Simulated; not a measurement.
## Find the missing element

Cell vectors (Å):

```
3.6673 0.0000 0.0000
0.0000 3.6673 0.0000
0.0000 0.0000 3.6673
```

| atom | a | b | c |
| --- | --- | --- | --- |
| Y | 0.5000 | 0.5000 | 0.5000 |
| X | 0.0000 | 0.0000 | 0.0000 |

The calculation used LDA, all-electron LAPW, scalar-relativistic. k mesh 8×8×8, fine mesh 16×16×16, Fermi-Dirac smearing of 0.100 eV, lines of 0.15 eV, Drude damping 0.05 eV.

Independent-particle optical response of a crystal from Kohn-Sham bands on the fine mesh with a Drude term, no local fields or excitons; Cartesian axes as in the cell vectors.

| Quantity | Value |
| --- | --- |
| Fine mesh | 16, 16, 16 |
| Line width | 0.15 eV |
| Drude damping | 0.05 eV |
| Further gaussian width | 0.3 eV |

```tsv
photon energy (eV)	dielectric imag xx
1.2	38.46
2.4	19.83
3.6	9.33
4.8	5.49
6	6.95
7.2	3.31
8.4	1.69
9.6	0.65
10.8	0.79
12	0.3
13.2	0.24
14.4	0.32
15.6	0.58
16.8	0.22
18	0.16
19.2	0.15
20.4	0.16
21.6	0.3
22.8	0.92
24	1.66
25.2	1.6
26.4	0.88
27.6	1.54
28.8	0.69
30	0.75
```

Problem. All X atoms are one element. Which one was computed?

Solution. In; the crystal is YIn (Pm-3m).

Caveats: filled d bands lie too high at this level, so their transitions start too early; these sums move with the mesh, by several per cent and more for small sheets; Fermi surface not resolved by the mesh; spectra summed at the mesh points alone.

Run time: the LDA band structure behind this (2 atoms in its input) took 4.4 min on one thread of Arm Neoverse V1, with a peak memory of 0.54 GiB. Command: `dft run input.yaml --threads 1 --pin off --max-ram 3072MiB --backend cpu --events-out ev --progress --plain --runs-dir out`. The host was shared with other jobs. The program was a development build.
